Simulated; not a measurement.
How far is this ZrSe₃ from the hull?

The calculation used DFT PBE, scalar-relativistic, plane waves, PAW. Settings: cutoff 420 eV, Γ-centred meshes spaced at most about 0.3 Å⁻¹, and about 0.25 Å⁻¹ or finer for metals (2π included), Gaussian smearing. No spin polarisation.

Formation energies are uncorrected and refer to the elements' standard structures at the same level.

These are static total energies at zero pressure. Weakly bound directions are ill-defined at this level, which has no dispersion term (P2_1/m), and this can change margins and order among such cells. The reference form of Se is held partly by dispersion forces, which this level lacks.

The competitors are the elements and 5 reference phases of this chemical system (from databases or known types: Zr2Se, Zr2Se3, ZrSe, ZrSe2, ZrSe3), relaxed at the same level; other known phases may be missing.

The candidate was reached from: random cell.

```cif
data_structure
_symmetry_space_group_name_H-M 'P 1'
_symmetry_Int_Tables_number 1
_cell_length_a 4.8474
_cell_length_b 4.8474
_cell_length_c 4.8474
_cell_angle_alpha 60.000
_cell_angle_beta 60.000
_cell_angle_gamma 60.000
_cell_volume 80.54
loop_
_atom_site_label
_atom_site_type_symbol
_atom_site_fract_x
_atom_site_fract_y
_atom_site_fract_z
_atom_site_occupancy
Zr1 Zr 0.50000 0.50000 0.50000 1
Se1 Se 0.75000 0.75000 0.75000 1
Se2 Se 0.25000 0.25000 0.25000 1
Se3 Se 0.00000 0.00000 0.00000 1
```

Q: Is it stable, and against what?

A: Not the lowest form: another structure of the same formula lies lower. Its formation energy is -0.310 eV/atom. The lowest competing phase at this composition is this:

```
phase      space group             source  share of atoms  ΔE_f (eV/atom)
ZrSe3  P2_1/m (No. 11)  Materials Project          1.0000          -1.071
```

The candidate lies 0.76 eV/atom above this phase. The candidate matches no cell in the subsets of the Crystallography Open Database and the Materials Project at hand. The margin is far too high for a likely synthesis. It has the BiF3 (D0_3) type.
